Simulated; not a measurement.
With r²SCAN (plane waves, PAW), CsCaBr₃ in the cubic perovskite structure (Pm-3m) relaxes to a = 5.708 Å. Cs has 12 nearest neighbours from 4.04 Å (cuboctahedral); Ca has 6 nearest neighbours from 2.85 Å (octahedral). Against the elements it lies at -2.25 eV/atom, with no fitted shifts.

It is gapped at this level: 5.20 eV (indirect). The valence maximum lies at R and the conduction minimum at Γ. HSE06 on the same cell gives 5.63 eV. Gap from r²SCAN with spin–orbit coupling: 5.11 eV. Electrons at the band edge weigh 0.34 mₑ (isotropic).

The bulk modulus is 22.4 GPa. The relaxed-ion elastic constants in GPa are C11 = 49.4, C12 = 9.0, C44 = 9.2. The elastic constants imply a Debye temperature near 184 K. Perturbation theory gives ε∞ = 2.87. Letting the ions move raises it to ε0 = 10.3. Born charges are Cs +1.31, Ca +2.44, Br -1.25 e. The phonon dispersion is unstable, down to 19i cm⁻¹. Without the LO–TO term the highest mode at Γ lies at 6.12 THz. Bader charges are Cs +0.88, Ca +1.56, Br -0.82 e.

The first step of the workflow began from a Materials Project structure, measured or hypothetical; the Crystallography Open Database copy checked does not list it. Its standing as an ambient phase is unchecked. The r²SCAN relaxation kept the symmetry of its start; phonons on a q-mesh show weakly imaginary modes. The references are the lowest solids computed at this level, not always the standard phases. Spin–orbit coupling is left out wherever it is not named.

Potentials: the later of the program's two PAW sets.
